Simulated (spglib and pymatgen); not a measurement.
An unreduced description of a crystal follows.

```cif
data_Al2Si2Sr2
_chemical_formula_sum 'Al2 Si2 Sr2'
_space_group_name_H-M_alt 'P 1'
_space_group_IT_number 1
_cell_length_a 4.24978
_cell_length_b 6.39564
_cell_length_c 6.39564
_cell_angle_alpha 83.285
_cell_angle_beta 70.595
_cell_angle_gamma 109.405
loop_
_space_group_symop_operation_xyz
  'x, y, z'
loop_
_atom_site_label
_atom_site_type_symbol
_atom_site_fract_x
_atom_site_fract_y
_atom_site_fract_z
_atom_site_occupancy
Al1 Al 0.82875 0.66630 0.61960 1
Al2 Al 0.82875 0.16630 0.11960 1
Si1 Si 0.49542 0.33296 0.95293 1
Si2 Si 0.49542 0.83296 0.45293 1
Sr1 Sr 0.16208 0.24963 0.53627 1
Sr2 Sr 0.16208 0.74963 0.03627 1
```

Task: What is the symmetry of this crystal? Give space group, standard cell and sites.

Result: Hexagonal, point group -6m2, Pearson symbol hP3; the primitive cell holds 3 atoms. Sites, in one of the equivalent choices of origin:

Space group P-6m2 (No. 187); a = b = 4.250 Å, c = 4.779 Å, α = β = 90.00°, γ = 120.00°

| atom | site | symmetry | x | y | z |
|---|---|---|---|---|---|
| Sr | 1a | -6m2 | 0.0000 | 0.0000 | 0.0000 |
| Al | 1f | -6m2 | 0.6667 | 0.3333 | 0.5000 |
| Si | 1d | -6m2 | 0.3333 | 0.6667 | 0.5000 |

The structure is the DFT-relaxed one (GGA, GGA+U or r2SCAN) of Materials Project entry mp-3698. (spglib and pymatgen; tolerance 0.01 Å.)
